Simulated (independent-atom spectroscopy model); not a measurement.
# Electron backscattering and penetration of ErB₂C₂

Material: ErB₂C₂, density 7.09 g/cm³ (from a cell in the Crystallography Open Database). Simulated by single-scattering Monte Carlo in a thick homogeneous target (6000 tracks per energy, so values carry statistical noise): Dirac partial-wave elastic cross sections of free atoms and continuous slowing down by the Joy-Luo formula, without straggling or secondary electrons. Tracks are followed down to 3 % of the beam energy or 100 eV, whichever is larger.

Input settings:

```yaml
task: "sem"
elements: ["Er", "B", "C"]
counts: [1, 2, 2]
density: 7.09   # g/cm^3
beam_energy: [7, 15, 30]   # keV
tilt: 0   # deg
```

Beam tilt 0° from the normal.

| beam (keV) | backscatter coefficient | mean exit energy / beam energy | depth holding 99 % of tracks (nm) | median deposition depth (nm) | radius holding 90 % of exits (nm) |
| --- | --- | --- | --- | --- | --- |
| 7 | 0.36 | 0.72 | 260 | 79 | 130 |
| 15 | 0.38 | 0.73 | 880 | 260 | 460 |
| 30 | 0.38 | 0.74 | 2600 | 770 | 1400 |

Run: 1.6 s of CPU time on 1 thread of Intel(R) Xeon(R) Processor @ 2.60GHz (shared host), peak memory 0.87 GiB.
